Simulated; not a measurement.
Here is the system:

TiFe:
```
CELL_PARAMETERS angstrom
      2.95434     0.00000     0.00000
      0.00000     2.95434     0.00000
      0.00000     0.00000     2.95434
ATOMIC_POSITIONS crystal
  Ti 0.50000 0.50000 0.50000
  Fe 0.00000 0.00000 0.00000
```

This is the PBE-relaxed structure.

**Question.** All from plane-wave PAW PBE, unless another level is named. Estimate the formation energy from the elements (no fitted shifts).

**Answer.** -425 meV/atom.

**Question.** And the density of states at the Fermi level?

**Answer.** 0.21 states/eV per atom (mean over ±0.08 eV).

Space group Pm-3m (CsCl type). The workflow started from an entry of the Crystallography Open Database (COD). Its standing as an ambient phase is unchecked. The cell was relaxed with PBE under the symmetry of its start; whether a distortion lowers the energy is not shown. The workflow began spin-polarised and lost its moments. The references are the lowest solids computed at this level, not always the standard phases.

Potentials: the later of the program's two PAW sets.
